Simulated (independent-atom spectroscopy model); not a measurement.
# X-ray reflectivity of La₂O₃ / LiNbO₃ / Si

Calculated: specular X-ray reflectivity by Parratt recursion with Névot-Croce roughness and Henke factors; no beam divergence or background; θ is the grazing angle of incidence, not 2θ. Photon energy 6930.3 eV; layers from the top.

```csv
layer,density (g/cm³),thickness (nm),roughness of its top (nm)
La₂O₃,5.61,7.75,0.25
LiNbO₃,4.14,7.86,0.32
Si,2.33,substrate,0.5
```

(θ (°), log₁₀ R): (0.100, -0.05), (0.150, -0.07), (0.200, -0.11), (0.250, -0.16), (0.300, -0.28), (0.350, -0.50), (0.400, -0.88), (0.450, -1.32), (0.500, -1.45), (0.550, -1.49), (0.600, -1.64), (0.650, -1.95), (0.700, -2.42), (0.750, -2.82), (0.800, -2.71), (0.850, -2.60), (0.900, -2.64), (0.950, -2.82), (1.000, -3.05), (1.050, -3.11), (1.100, -3.02), (1.150, -2.98), (1.200, -3.04), (1.250, -3.22), (1.300, -3.55), (1.350, -3.90), (1.400, -3.91), (1.450, -3.74), (1.500, -3.68), (1.550, -3.74), (1.600, -3.89), (1.650, -4.01), (1.700, -3.99), (1.750, -3.90), (1.800, -3.87), (1.850, -3.94), (1.900, -4.11), (1.950, -4.38), (2.000, -4.63), (2.050, -4.62), (2.100, -4.50), (2.150, -4.45), (2.200, -4.50), (2.250, -4.59), (2.300, -4.66), (2.350, -4.63), (2.400, -4.58), (2.450, -4.56), (2.500, -4.63), (2.550, -4.78), (2.600, -4.98), (2.650, -5.16), (2.700, -5.19), (2.750, -5.12), (2.800, -5.09), (2.850, -5.11), (2.900, -5.17), (2.950, -5.20), (3.000, -5.19), (3.050, -5.16)

The reflectivity stays below one half from 0.35° on. Away from its ends the grid shows 8 minima deeper than 0.02 in log₁₀ R, and log₁₀ R is -5.2 at 3.05°.
